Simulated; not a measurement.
# Structure search for CsSm2Sb

Method: DFT PBE, scalar-relativistic, plane waves, PAW, and for the lanthanide a 4f-in-core norm-conserving potential. Settings: cutoff 690 eV, Γ-centred meshes spaced at most about 0.3 Å⁻¹, and about 0.25 Å⁻¹ or finer for metals (2π included), Gaussian smearing. No spin polarisation.

Energies over the elements count from the elements' standard structures at the same level, with no fitted energy shifts.

These are static total energies at zero pressure. Only the structures computed here compete, so a lower one can exist. These runs have no spin–orbit coupling, which can matter for Sb.

Invented guesses were relaxed alike, and ends that match in structure were merged. ΔE counts from the first row. Coordination counts Cs or Sm atoms around Sb (for each partner element, those within 1.25 times its shortest distance or 1.15 times the sum of covalent radii, where it is the nearest in units of that sum or under 1.3). The ends were matched against large subsets of the Crystallography Open Database and the Materials Project, so a missing match doesn't prove that a structure is unreported.

```tsv
#	reached from	type and space group	atoms	Å³/atom	coordination	ΔE (meV/atom)	gap on mesh (eV)	in databases
1	KLaS2 type (R-3m)	R-3m (No. 166)	4	46.0	Sb 6	0	0.00	no match
2	Ti2CoNi type (P4/mmm)	P4/mmm (No. 123)	4	42.9	Sb 8	42	0.00	no match
3	Cr2GaN type (P6_3/mmc)	P6_3/mmc (No. 194)	8	45.4	Sb 6	99	0.00	no match
```

The lowest: Space group R-3m (No. 166), trigonal, a = 4.270 Å, c = 34.966 Å. Around Cs lie 6 Cs at 4.27 Å and 6 Sm at 4.71 Å; around Sm lie 3 Sb at 3.06 Å, 9 Sm at 4.27–4.40 Å and 3 Cs at 4.71 Å; Sb has 6 Sm at 3.06 Å. Its energy over the elements is −0.22 eV/atom. It lies below the elements, which doesn't yet make it stable against other compounds or structures. An observed structure of this formula, if there is one, may be missing.

```xyz
4
Lattice="2.1348 1.2326 11.6554 -2.1348 1.2326 11.6554 0.0000 -2.4651 11.6554" Properties=species:S:1:pos:R:3 pbc="T T T"
Cs    0.0000    0.0000   17.4831
Sm    0.0000    0.0000   25.1306
Sm    0.0000    0.0000    9.8356
Sb    0.0000    0.0000    0.0000
```

The second: Space group P4/mmm (No. 123), tetragonal, a = 3.966 Å, c = 10.914 Å. Cs is surrounded by 4 Cs at 3.97 Å and 8 Sm at 4.73 Å; Sm is surrounded by 4 Sb at 3.25 Å, 1 Sm at 3.29 Å, 4 Sm at 3.97 Å and 4 Cs at 4.73 Å; Sb is surrounded by 8 Sm at 3.25 Å and 4 Sb at 3.97 Å. Counting Cs or Sm atoms around Sb, the first has Sb 6 and the second has Sb 8. Cells relaxed within their symmetry can be saddle points. Some types were kept out of the candidates beforehand, so the set may lack a known form.

The lanthanide is trivalent by construction, without f bands, f moments or other valences. The reference runs of the other elements, and any phases without the lanthanide, used 420 eV, which shifts energies against them by under 10 meV/atom. The lanthanide's reference is the lowest of its hcp, dhcp and fcc cells.
